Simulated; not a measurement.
**Screening candidate structures of DyAgB4F16**

Level of theory: DFT PBE, scalar-relativistic, plane waves, PAW, and for the lanthanide a 4f-in-core norm-conserving potential. The screen uses 630 eV, coarse Γ-centred meshes (up to 0.6 Å⁻¹ on the start cell), Gaussian smearing of 0.15 eV, tolerances of 0.08 eV/Å and 0.8 GPa and 32 steps at most, with the symmetry of each start kept. No spin polarisation. Energies are free energies per atom, good to about 0.1 eV/atom between metallic cells, end volumes are rough, and groups of ends are read at 0.1 Å.

The candidates are elements ordered on the sites of database types, rigid anion groups placed on the sites of simpler cells and random cells on Wyckoff sites, with guessed sizes. Not shown: 1 further candidate, unfinished, in doubt or set aside.

```tsv
#	made from	sites	V start (Å³/atom)
1	random sites (P4/mmm)	Dy 1d; Ag 1b; B 4o; F 8r, 1a, 4j, 1c, 2h	11.8
2	rigid BF4 groups on ion sites (Cmmm)	Dy 2b; Ag 2d; B 4k, 4l; F 8o, 8n, 8o, 8n	12.7
3	random sites (P4mm)	Dy 1a; Ag 1b; B 2c, 2c; F 8g, 4e, 4d	12.1
4	rigid BF4 groups on ion sites (P1)	Dy 1a; Ag 1a; B 1a, 1a, 1a, 1a; F 1a, 1a, 1a, 1a, 1a, 1a, 1a, 1a, 1a, 1a, 1a, 1a, 1a, 1a, 1a, 1a	12.7
5	ordering on the W3O8 type (Immm)	Dy 2a; Ag 2d; B 4j, 4i; F 8m, 8m, 2b, 2c, 4g, 8l	11.9
6	rigid BF4 groups on ion sites (C2)	Dy 2b; Ag 2a; B 4c, 4c; F 4c, 4c, 4c, 4c, 4c, 4c, 4c, 4c	12.7
7	ordering on the W3O8 type (Amm2)	Dy 2b; Ag 2b; B 2a, 2b, 2a, 2a; F 4d, 4e, 4d, 4e, 2a, 2b, 4c, 4c, 4c	11.9
8	ordering on the MnCl2 type (P-1)	Dy 1g; Ag 1c; B 2i, 1b, 1a; F 2i, 2i, 2i, 2i, 2i, 2i, 2i, 2i	11.9
9	rigid BF4 groups on ion sites (P1)	Dy 1a; Ag 1a; B 1a, 1a, 1a, 1a; F 1a, 1a, 1a, 1a, 1a, 1a, 1a, 1a, 1a, 1a, 1a, 1a, 1a, 1a, 1a, 1a	12.7
10	random sites (Cmm2)	Dy 2b; Ag 2a; B 8f; F 4c, 8f, 4c, 4c, 4e, 8f	12.3
11	ordering on the VF3 type (P1)	Dy 1a; Ag 1a; B 1a, 1a, 1a, 1a; F 1a, 1a, 1a, 1a, 1a, 1a, 1a, 1a, 1a, 1a, 1a, 1a, 1a, 1a, 1a, 1a	11.9
12	rigid BF4 groups on ion sites (P1)	Dy 1a; Ag 1a; B 1a, 1a, 1a, 1a; F 1a, 1a, 1a, 1a, 1a, 1a, 1a, 1a, 1a, 1a, 1a, 1a, 1a, 1a, 1a, 1a	12.7
13	rigid BF4 groups on ion sites (P2)	Dy 1a; Ag 1c; B 2e, 2e; F 2e, 2e, 2e, 2e, 2e, 2e, 2e, 2e	12.7
14	rigid BF4 groups on ion sites (P1)	Dy 1a; Ag 1a; B 1a, 1a, 1a, 1a; F 1a, 1a, 1a, 1a, 1a, 1a, 1a, 1a, 1a, 1a, 1a, 1a, 1a, 1a, 1a, 1a	12.7
15	rigid BF4 groups on ion sites (P1)	Dy 1a; Ag 1a; B 1a, 1a, 1a, 1a; F 1a, 1a, 1a, 1a, 1a, 1a, 1a, 1a, 1a, 1a, 1a, 1a, 1a, 1a, 1a, 1a	12.7
16	rigid BF4 groups on ion sites (P1)	Dy 1a; Ag 1a; B 1a, 1a, 1a, 1a; F 1a, 1a, 1a, 1a, 1a, 1a, 1a, 1a, 1a, 1a, 1a, 1a, 1a, 1a, 1a, 1a	12.7
17	rigid BF4 groups on ion sites (P1)	Dy 1a; Ag 1a; B 1a, 1a, 1a, 1a; F 1a, 1a, 1a, 1a, 1a, 1a, 1a, 1a, 1a, 1a, 1a, 1a, 1a, 1a, 1a, 1a	12.7
18	rigid BF4 groups on ion sites (P1)	Dy 1a; Ag 1a; B 1a, 1a, 1a, 1a; F 1a, 1a, 1a, 1a, 1a, 1a, 1a, 1a, 1a, 1a, 1a, 1a, 1a, 1a, 1a, 1a	12.7
19	rigid BF4 groups on ion sites (P1)	Dy 1a; Ag 1a; B 1a, 1a, 1a, 1a; F 1a, 1a, 1a, 1a, 1a, 1a, 1a, 1a, 1a, 1a, 1a, 1a, 1a, 1a, 1a, 1a	12.7
20	ordering on the RhF3 type (P1)	Dy 1a; Ag 1a; B 1a, 1a, 1a, 1a; F 1a, 1a, 1a, 1a, 1a, 1a, 1a, 1a, 1a, 1a, 1a, 1a, 1a, 1a, 1a, 1a	11.9
21	ordering on the Rh3Se8 type (P-1)	Dy 1c; Ag 1d; B 1g, 1e, 1b, 1f; F 2i, 2i, 2i, 2i, 2i, 2i, 2i, 2i	11.9
```

Question: Rank the ends, and say which starts fall together.

Answer: The lowest end, though stopped early, has space group P1 (No. 1) and 16.1 Å³/atom; only candidate 9 reaches it. The lowest start before relaxing, candidate 9, is that one. 12 other ends lie within 0.1 eV/atom of it, so the top isn't resolved yet.

```csv
#,E start (eV/atom),E end (eV/atom),end group,V end (Å³/atom),finished,same end as
9,0.25,0.00,P1,16.1,stopped early,-
6,0.42,0.00,C2,15.4,yes,-
13,0.40,0.01,P2,15.6,yes,-
14,0.31,0.01,P-1,16.3,yes,-
11,1.65,0.01,P1,13.4,stopped early,-
12,0.73,0.01,P1,14.2,stopped early,-
15,0.88,0.02,P1,16.0,stopped early,-
19,0.36,0.04,P1,12.9,stopped early,-
4,0.42,0.05,P1,14.2,stopped early,-
18,0.38,0.05,C2/m,13.3,yes,-
20,1.74,0.07,P1,17.4,stopped early,-
17,0.54,0.07,P1,14.9,stopped early,-
16,0.52,0.09,P1,13.1,yes,-
7,1.62,0.13,Amm2,15.3,stopped early,-
2,0.47,0.28,Cmmm,13.0,yes,-
5,1.67,0.34,Immm,17.0,yes,-
8,1.72,0.36,P-1,14.9,yes,-
21,2.05,0.51,P-1,13.9,yes,-
3,5.99,0.99,P4mm,19.1,stopped early,-
10,11.89,1.49,Cmm2,13.6,stopped early,-
1,5.59,2.50,P4/mmm,14.1,yes,-
```

Energies count from the lowest end; groups are read at 0.1 Å. Cells stopped early, at the step cap or the time limit, are upper bounds. Ends are matched loosely, so a merged end can be a slightly distorted copy, and ends listed apart can be strained forms of one structure.

Weakly bound directions are ill-defined at this level, which has no dispersion term (P2, P-1, C2/m), and this can change margins and order among such cells. The runs shown took about 190 CPU minutes on AMD EPYC 9R14 (Zen 4), a shared host. Some candidate types were left out of the draw beforehand, so a known form may be missing.

The lanthanide is trivalent by construction, without f bands, f moments or other valences.
